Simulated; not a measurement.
CdSiP$_{2}$:
```cif
data_Cd4P8Si4
_chemical_formula_sum 'Cd4 Si4 P8'
_space_group_name_H-M_alt 'I-42d'
_space_group_IT_number 122
_space_group_name_Hall 'I -4 2bw'
_cell_length_a 5.69437
_cell_length_b 5.69437
_cell_length_c 10.48148
_cell_angle_alpha 90.000
_cell_angle_beta 90.000
_cell_angle_gamma 90.000
loop_
_atom_site_label
_atom_site_type_symbol
_atom_site_symmetry_multiplicity
_atom_site_Wyckoff_symbol
_atom_site_fract_x
_atom_site_fract_y
_atom_site_fract_z
_atom_site_occupancy
Cd1 Cd 4 a 0.00000 0.00000 0.00000 1
Si1 Si 4 b 0.00000 0.00000 0.50000 1
P1 P 8 d 0.25000 0.20383 0.37500 1
```
(The calculation used a cell of 8 atoms; values per cell refer to that cell.)

Relaxed with r²SCAN.

Task: Give the optical modes at the zone centre with their infrared and Raman activity from DFPT, r²SCAN (plane waves, PAW).

Result: Transverse frequencies, without the LO–TO term; a row sums one degenerate level.

```tsv
ω (cm⁻¹)	degeneracy	IR ((D/Å)²/amu)	Raman (Å⁴/amu)	activity	symmetry
69	2	0.04	1.0	IR+Raman	E
88	1	0.00	18	Raman	B1
110	1	0.29	22	IR+Raman	B2
154	2	3.18	26	IR+Raman	E
250	2	2.09	36	IR+Raman	E
280	2	4.19	41	IR+Raman	E
296	1	0.00	0	silent	A2
296	1	8.08	14	IR+Raman	B2
315	1	0.00	140	Raman	B1
322	1	0.00	5.4	Raman	A1
382	1	0.00	0	silent	A2
442	1	0.00	3.1	Raman	B1
446	2	7.20	10	IR+Raman	E
477	1	16.09	21	IR+Raman	B2
477	2	34.14	130	IR+Raman	E
```

Task: How high does the top mode go among those that the LO–TO term moves?

Result: 503 cm⁻¹ for q along x, 503 cm⁻¹ for q along y, 501 cm⁻¹ for q along z.

Symmetry was held in the r²SCAN relaxation.

Potentials: the later of the program's two PAW sets.
